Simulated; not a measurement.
Input:

ScAu:
Space group Pm-3m (No. 221); a = 3.3569 Å, b = 3.3569 Å, c = 3.3569 Å, α = 90.00°, β = 90.00°, γ = 90.00°

| atom | site | symmetry | x | y | z |
|---|---|---|---|---|---|
| Sc | 1b | m-3m | 0.5000 | 0.5000 | 0.5000 |
| Au | 1a | m-3m | 0.0000 | 0.0000 | 0.0000 |

This is the PBEsol-relaxed structure.

Task: All from the unnamed program at the PBEsol level (PAW), unless another level is named. Predict the formation energy from the elements (no fitted shifts).

Result: -0.83 eV/atom.

Task: Give the density of states at the Fermi level.

Result: 0.74 states/eV per atom (mean over ±0.08 eV).

Task: What about the gap with spin–orbit coupling?

Result: none (metallic).

The workflow started from a Materials Project entry (that database holds measured and hypothetical structures alike); the Crystallography Open Database files this formula in space group No. 221, but the cells were not matched. Its standing as an ambient phase is unchecked. Symmetry was held in the PBEsol relaxation; of distortions, only those at the zone centre were tested. The run is not spin-polarised. The references are the lowest solids computed at this level, not always the standard phases. Scalar-relativistic: spin–orbit coupling is off unless named, which matters more the heavier the elements.

Potentials: the later of the program's two PAW sets.
